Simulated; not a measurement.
A: LaHg (CsCl type), a = b = c = 3.837 Å, α = β = γ = 90.00°
B: Ba (bcc, W type), a = 4.881 Å, b = 4.881 Å, c = 4.881 Å, α = 90.00°, β = 90.00°, γ = 90.00°
C: CaHg (CsCl type), a = b = c = 3.718 Å, α = β = γ = 90.00°
D: CdAu3 (Cu3Au type), a = b = c = 4.120 Å, α = β = γ = 90.00°

Scan: energy against volume (even scaling of the relaxed cell, symmetry kept). One method and one kind of scan serve all of them; meshes and ranges differ. All were relaxed with their symmetry unable to fall. LaHg is run without spin polarisation. Spin-orbit coupling is left out. The relaxation of Ba began in Cmcm and ended in this group. The relaxation of CdAu3 began in P4/mmm and ended in this group. This structure of CaHg comes from the Materials Project and wasn't matched to a measured cell, so whether it has been observed is unchecked. This structure of CdAu3 comes from the Materials Project and wasn't matched to a measured cell, so whether it has been observed is unchecked.

### Question
Rank these by bulk modulus (fitted) (highest first), as PBEsol (plane waves to 420 eV, PAW, scalar-relativistic) gives it.

### Answer
D (147 GPa), A (57.6 GPa), C (42.9 GPa), B (9.2 GPa)

(Under strain, the slope of the energy per volume gives the stress and its curvature an elastic modulus.)
